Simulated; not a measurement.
Input:

InMo$_{2}$C:
```xyz
8
Lattice="3.0907 0.0000 0.0000 -1.5454 2.6767 0.0000 0.0000 0.0000 13.8744" Properties=species:S:1:pos:R:3 pbc="T T T"
In     0.0000     1.7844    10.4058
In     1.5454     0.8922     3.4686
Mo     0.0000     1.7844     1.1187
Mo     1.5454     0.8922     8.0559
Mo     1.5454     0.8922    12.7556
Mo     0.0000     1.7844     5.8185
C      0.0000     0.0000     0.0000
C      0.0000     0.0000     6.9372
```

This is the PBEsol-relaxed structure. Tensor components refer to the Cartesian frame of this cell.

**Question.** All from plane-wave PAW PBEsol, unless another level is named. Predict the Young's modulus.

**Answer.** 235 GPa.

**Question.** Next, the elastic constants (relaxed ions, GPa)?

**Answer.** C11 = 293, C12 = 103, C13 = 141, C33 = 316, C44 = 94.8.

Space group P6_3/mmc. The start of the workflow was typed in or built on a structure type; neither database checked (COD, Materials Project) lists it. Its standing as an ambient phase is unchecked. Symmetry was held in the PBEsol relaxation; its stability against distortions is not shown here. No spin polarisation was allowed. As this level gives no gap, shear constants depend on the k-mesh and smearing (Fermi–Dirac, 0.1 eV here).

Potentials: the earlier of the program's two PAW sets. The files were generated under PBE; for other functionals the program regenerates the frozen cores, and for LDA and PBEsol the local potential too.
